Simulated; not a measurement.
Input:

Input:
```yaml
crystal:
  lattice:
    - [1.60292, -4.87399, 0.0]
    - [1.60292, 4.87399, 0.0]
    - [0.0, 0.0, 4.02299]
  atoms:
    - { symbol: W, position: [0.639, 0.361, 0.25] }
    - { symbol: Mo, position: [0.918, 0.082, 0.25] }
    - { symbol: W, position: [0.361, 0.639, 0.75] }
    - { symbol: Mo, position: [0.082, 0.918, 0.75] }
kpoints:
  mp_grid: { grid: [11, 11, 8] }
basis: { xc_grid: 2 }
hamiltonian:
  xc: pbe
  pseudopotentials: { paw: { folder: ./paw }, kind: paw }
scf:
  occupations: { method: gaussian, width: 0.1 }
relax:
  f_tol: 0.02
  max_steps: 150
  cell: {}
output: { eigenvalues: true }
```

Output (shortened):

```
Pseudopotential: W, paw, valence charge 14
Pseudopotential: Mo, paw, valence charge 14
Functional definition: PBE
Crystal: 4 atoms, lattice volume = 62.860 Å³
Basis set: ecut = 420 eV, 1257 PW (Γ), exchange–correlation on 72×72×54 points (8 copies of the dense FFT grid, shifted against one another)
Bands: 34, of which v1, the nominal top of the filled ones, is band 28 counted from 1 (27 counted from 0)
Symmetry: 8 space group operations
Space group: Cmcm (ITA 63), of the structure as read, at distance tolerance 4.0e-5 Å
k-points: 180 of 968
SCF 1 converged in 8 iterations: F = -30680.411939 eV  dr2 = 5.30e-9
relax step   1: F+E_penalty+E_count = -30680.41193884 eV  Δ(F+E_penalty+E_count) = +0.000e0 eV  max|allowed force component| = 2.851e0 eV/Å  Δτ_max = 0.0000 Å  P = +22.683 GPa  Ω = 62.860 Å³  (8 SCF iters, dr2 threshold 1.00e-7 eV, accepted)
Crystal: 4 atoms, lattice volume = 67.991 Å³
Basis set: ecut = 420 eV, 1343 PW (Γ), exchange–correlation on 72×72×54 points (8 copies of the dense FFT grid, shifted against one another)
SCF 2 converged in 6 iterations: F = -30681.243315 eV  dr2 = 1.17e-7
relax step   2: F+E_penalty+E_count = -30681.24331512 eV  Δ(F+E_penalty+E_count) = -8.314e-1 eV  max|allowed force component| = 2.213e-1 eV/Å  Δτ_max = 0.0927 Å  P = -3.768 GPa  Ω = 67.991 Å³  energy of the carried Pulay correction = -2.284e-3 eV  (6 SCF …
Crystal: 4 atoms, lattice volume = 66.152 Å³
Basis set: ecut = 420 eV, 1291 PW (Γ), exchange–correlation on 72×72×54 points (8 copies of the dense FFT grid, shifted against one another)
SCF 3 converged in 6 iterations: F = -30681.426642 eV  dr2 = 2.02e-9
relax step   3: F+E_penalty+E_count = -30681.42664155 eV  Δ(F+E_penalty+E_count) = -1.833e-1 eV  max|allowed force component| = 3.336e-1 eV/Å  Δτ_max = 0.0274 Å  P = +0.962 GPa  Ω = 66.152 Å³  energy of the carried Pulay correction = -1.486e-3 eV  (6 SCF …
Crystal: 4 atoms, lattice volume = 65.122 Å³
Basis set: ecut = 420 eV, 1283 PW (Γ), exchange–correlation on 72×72×54 points (8 copies of the dense FFT grid, shifted against one another)
the search or the solves at the SCF's close seem to have found levels that the self-consistency loop had missed (the run counts 1) …
SCF 4 converged in 6 iterations: F = -30681.537881 eV  dr2 = 1.56e-8
relax step   4: F+E_penalty+E_count = -30681.53788052 eV  Δ(F+E_penalty+E_count) = -1.112e-1 eV  max|allowed force component| = 7.402e-1 eV/Å  Δτ_max = 0.0747 Å  P = +3.107 GPa  Ω = 65.122 Å³  energy of the carried Pulay correction = -1.029e-3 eV  (6 SCF …
Crystal: 4 atoms, lattice volume = 64.220 Å³
Basis set: ecut = 420 eV, 1263 PW (Γ), exchange–correlation on 72×72×54 points (8 copies of the dense FFT grid, shifted against one another)
SCF 5 converged in 6 iterations: F = -30681.878682 eV  dr2 = 5.91e-8
relax step   5: F+E_penalty+E_count = -30681.87868160 eV  Δ(F+E_penalty+E_count) = -3.408e-1 eV  max|allowed force component| = 9.824e-1 eV/Å  Δτ_max = 0.1508 Å  P = +5.094 GPa  Ω = 64.220 Å³  energy of the carried Pulay correction = -6.231e-4 eV  (6 SCF …
Crystal: 4 atoms, lattice volume = 62.979 Å³
Basis set: ecut = 420 eV, 1211 PW (Γ), exchange–correlation on 72×72×54 points (8 copies of the dense FFT grid, shifted against one another)
the search or the solves at the SCF's close seem to have found levels that the self-consistency loop had missed (the run counts 1) …
SCF 6 converged in 6 iterations: F = -30682.009971 eV  dr2 = 1.47e-8
relax step   6: F+E_penalty+E_count = -30682.00997101 eV  Δ(F+E_penalty+E_count) = -1.313e-1 eV  max|allowed force component| = 1.691e0 eV/Å  Δτ_max = 0.1245 Å  P = +12.224 GPa  Ω = 62.979 Å³  energy of the carried Pulay correction = -5.521e-5 eV  (6 SCF …
Crystal: 4 atoms, lattice volume = 67.240 Å³
Basis set: ecut = 420 eV, 1307 PW (Γ), exchange–correlation on 72×72×54 points (8 copies of the dense FFT grid, shifted against one another)
the search or the solves at the SCF's close seem to have found levels that the self-consistency loop had missed (the run counts 1) …
SCF 7 converged in 6 iterations: F = -30681.873764 eV  dr2 = 1.46e-7
relax step   7: F+E_penalty+E_count = -30681.87376441 eV  Δ(F+E_penalty+E_count) = +1.362e-1 eV  max|allowed force component| = 6.851e-1 eV/Å  Δτ_max = 0.1541 Å  P = -7.014 GPa  Ω = 67.240 Å³  energy of the carried Pulay correction = -1.961e-3 eV  (6 SCF …
Crystal: 4 atoms, lattice volume = 64.349 Å³
Basis set: ecut = 420 eV, 1235 PW (Γ), exchange–correlation on 72×72×54 points (8 copies of the dense FFT grid, shifted against one another)
the search or the solves at the SCF's close seem to have found levels that the self-consistency loop had missed (the run counts 2) …
SCF 8 converged in 9 iterations: F = -30682.187998 eV  dr2 = 2.21e-12
relax step   8: F+E_penalty+E_count = -30682.18799821 eV  Δ(F+E_penalty+E_count) = -1.780e-1 eV  max|allowed force component| = 3.169e-1 eV/Å  Δτ_max = 0.0943 Å  P = +3.320 GPa  Ω = 64.349 Å³  energy of the carried Pulay correction = -6.816e-4 eV  (9 SCF iters, accepted)
Crystal: 4 atoms, lattice volume = 64.904 Å³
SCF 9 converged in 6 iterations: F = -30682.287160 eV  dr2 = 3.34e-9
relax step   9: F+E_penalty+E_count = -30682.28716034 eV  Δ(F+E_penalty+E_count) = -9.916e-2 eV  max|allowed force component| = 1.222e-1 eV/Å  Δτ_max = 0.0538 Å  P = +0.778 GPa  Ω = 64.904 Å³  energy of the carried Pulay correction = -9.319e-4 eV  (6 SCF …
Crystal: 4 atoms, lattice volume = 62.971 Å³
Basis set: ecut = 420 eV, 1219 PW (Γ), exchange–correlation on 72×72×54 points (8 copies of the dense FFT grid, shifted against one another)
SCF 10 converged in 6 iterations: F = -30681.945633 eV  dr2 = 9.18e-9
relax step  10: F+E_penalty+E_count = -30681.94563289 eV  Δ(F+E_penalty+E_count) = +3.415e-1 eV  max|allowed force component| = 7.542e-1 eV/Å  Δτ_max = 0.0919 Å  P = +12.811 GPa  Ω = 62.971 Å³  energy of the carried Pulay correction = -5.112e-5 eV  (6 SCF …
Crystal: 4 atoms, lattice volume = 65.302 Å³
the search or the solves at the SCF's close seem to have found levels that the self-consistency loop had missed (the run counts 1) …
SCF 11 converged in 8 iterations: F = -30682.299071 eV  dr2 = 1.09e-11
relax step  11: F+E_penalty+E_count = -30682.29907109 eV  Δ(F+E_penalty+E_count) = -1.191e-2 eV  max|allowed force component| = 1.173e-1 eV/Å  Δτ_max = 0.0185 Å  P = -0.798 GPa  Ω = 65.302 Å³  energy of the carried Pulay correction = -1.110e-3 eV  (8 SCF iters, accepted)
Crystal: 4 atoms, lattice volume = 64.980 Å³
Basis set: ecut = 420 eV, 1247 PW (Γ), exchange–correlation on 72×72×54 points (8 copies of the dense FFT grid, shifted against one another)
SCF 12 converged in 6 iterations: F = -30682.301024 eV  dr2 = 2.21e-10
relax step  12: F+E_penalty+E_count = -30682.30102368 eV  Δ(F+E_penalty+E_count) = -1.953e-3 eV  max|allowed force component| = 1.171e-2 eV/Å  Δτ_max = 0.0114 Å  P = +0.378 GPa  Ω = 64.980 Å³  energy of the carried Pulay correction = -9.657e-4 eV  (6 SCF …
Crystal: 4 atoms, lattice volume = 65.086 Å³
SCF 13 converged in 6 iterations: F = -30682.301165 eV  dr2 = 1.04e-11
relax step  13: F+E_penalty+E_count = -30682.30116471 eV  Δ(F+E_penalty+E_count) = -1.410e-4 eV  max|allowed force component| = 3.471e-3 eV/Å  Δτ_max = 0.0012 Å  P = -0.024 GPa  Ω = 65.086 Å³  energy of the carried Pulay correction = -1.013e-3 eV  (6 SCF …
Crystal: 4 atoms, lattice volume = 65.086 Å³
Basis set: ecut = 420 eV, 1247 PW (Γ), exchange–correlation on 80×80×64 points (8 copies of the dense FFT grid, shifted against one another)
SCF 14 converged in 6 iterations: F = -30682.308596 eV  dr2 = 5.79e-13
relax step  14: F+E_penalty+E_count = -30682.30859593 eV  Δ(F+E_penalty+E_count) = -7.431e-3 eV  max|allowed force component| = 2.902e-3 eV/Å  Δτ_max = 0.0000 Å  P = +0.140 GPa  Ω = 65.086 Å³  stress off target by 3.96e-1 GPa  SCF on the basis re-selected at …
Crystal: 4 atoms, lattice volume = 65.133 Å³
Basis set: ecut = 420 eV, 1259 PW (Γ), exchange–correlation on 80×80×64 points (8 copies of the dense FFT grid, shifted against one another)
SCF 15 converged in 6 iterations: F = -30682.308710 eV  dr2 = 4.20e-12
relax step  15: F+E_penalty+E_count = -30682.30871043 eV  Δ(F+E_penalty+E_count) = -1.145e-4 eV  max|allowed force component| = 3.364e-3 eV/Å  Δτ_max = 0.0009 Å  P = -0.015 GPa  Ω = 65.133 Å³  energy of the carried Pulay correction = -1.754e-5 eV  (6 SCF …
Crystal: 4 atoms, lattice volume = 65.133 Å³
SCF 16 converged in 7 iterations: F = -30682.308729 eV  dr2 = 1.39e-16
relax step  16: F+E_penalty+E_count = -30682.30872922 eV  Δ(F+E_penalty+E_count) = -1.879e-5 eV  max|allowed force component| = 3.360e-3 eV/Å  Δτ_max = 0.0000 Å  P = -0.015 GPa  Ω = 65.133 Å³  stress off target by 3.67e-2 GPa  SCF on the basis re-selected at …
SCF converged after 7 iterations
Stability not checked: this state was not tested for a lower state beside it, because too few of the mixer's solves of this state at the end of the SCF gave a …
Free energy (F): -30682.308729 eV
Harris-Foulkes:  -30682.308729 eV  (|F-HF|=7.28e-12)
Internal energy: -30682.291100 eV  (E = F + TS)
E sigma→0 (E₀):  -30682.299915 eV
Entropy (-TS):   -0.017629 eV (-4.407 meV/atom)
Fermi energy:    20.773152 eV
--- Per-component energies (eV) ---
  E_band       = -319.649403
  E_kinetic    = 1686.748743
  E_local      = -2755.505411  (includes V_loc(G=0)·N_el)
  E_nonlocal   = 247.106888
  E_hartree    = 1023.719345
  E_xc         = -886.572061
  E_vxc        = -900.427360  (∫ρ·V_xc dr)
  E_paw        = -23579.660290  (= ΣΔE_a)
  E_vpaw       = -645.011357  (= ΣTr[D̂ρ^β])
  E_aug_tail   = 0.000405  (compensation charges beyond the density's cutoff)
  E_ewald      = -6418.128720
  E_smearing   = -0.017629  (= −TS)
  E_closure    = 0.000000  (closes the sum)
  Σ components = -30682.308729   (vs F -30682.308729, Δ=0.00e0)
--- Forces (eV/Å), atoms counted from 1 ---
  atom   1  W      0.00000000    -0.00119467     0.00000000
  atom   2  Mo     0.00000000     0.00335971     0.00000000
  atom   3  W      0.00000000     0.00119467     0.00000000
  atom   4  Mo     0.00000000    -0.00335971     0.00000000
  max |Σ_I F_I| component: 8.67e-19 eV/Å
--- Stress (GPa, compression-positive) ---
       -0.027034       0.000000       0.000000
        0.000000      -0.036664       0.000000
        0.000000       0.000000       0.018708
  P = ⅓ Tr σ = -0.0150 GPa (-0.150 kbar)
--- Band table (eV; the first three rows and the last of 180) ---
  k-point 0: bands = ["-53.1264", "-53.1012", "-40.1696", "-40.0724", "-17.5447", "-17.4388", "-17.3570", "-17.2218", "-16.6763", "-16.6183", "-14.4444", "-14.2380", "-14.0476", "-13.8788", "-13.5314", "-13.4604", "12.5144", "15.1290", "16.5110", "16.7826", …
  k-point 1: bands = ["-53.1254", "-53.1021", "-40.1660", "-40.0762", "-17.5410", "-17.4510", "-17.3507", "-17.2175", "-16.6739", "-16.6204", "-14.4406", "-14.2426", "-14.0382", "-13.8903", "-13.5289", "-13.4633", "12.6692", "15.0929", "16.3955", "16.4618", …
  k-point 2: bands = ["-53.1227", "-53.1048", "-40.1556", "-40.0869", "-17.5342", "-17.4780", "-17.3290", "-17.2137", "-16.6674", "-16.6264", "-14.4260", "-14.2610", "-14.0150", "-13.9165", "-13.5217", "-13.4715", "13.1052", "14.9444", "16.0735", "16.1978", …
  k-point 179: bands = ["-53.1137", "-53.1137", "-40.1219", "-40.1219", "-17.4806", "-17.4806", "-17.2409", "-17.2409", "-16.6471", "-16.6471", "-14.4161", "-14.4161", "-13.9731", "-13.9731", "-13.4962", "-13.4962", "14.9042", "14.9042", "16.2783", "16.2783", …
--- Relaxed structure (14 steps of the walk, 12 accepted, 2 SCFs on fresh bases) ---
  F+E_penalty+E_count = -30682.30872922 eV   max|allowed force component| = 3.360e-3 eV/Å   (the final SCF, on the basis selected at the relaxed cell)
  cell:  # Å, volume = 65.1331 Å³
    - [1.3021624327408956, -5.331587775311504, 0.0]
    - [1.3021624327408956, 5.331587775311504, 0.0]
    - [0.0, 0.0, 4.690831997007538]
  atoms:
    - { symbol: W, position: [0.678645072451814, 0.32135492754818584, 0.24999999999999994] }
    - { symbol: Mo, position: [0.9310706898612218, 0.06892931013877812, 0.24999999999999994] }
    - { symbol: W, position: [0.32135492754818584, 0.678645072451814, 0.7499999999999999] }
    - { symbol: Mo, position: [0.06892931013877812, 0.9310706898612218, 0.7499999999999999] }
```

Cost: around 5 core-minutes (rough) on shared cores.

The start of the workflow was typed in or built on a structure type; neither database checked (COD, Materials Project) lists it. Its standing as an ambient phase is unchecked. Symmetry was held in the PBE relaxation; its stability against distortions is not shown here. No spin polarisation was allowed. Its formation energy is positive at this level, so the cell may be metastable or incomplete. Spin–orbit coupling is left out wherever it is not named.

Potentials: the earlier of the program's two PAW sets.

The program is a plane-wave DFT code.
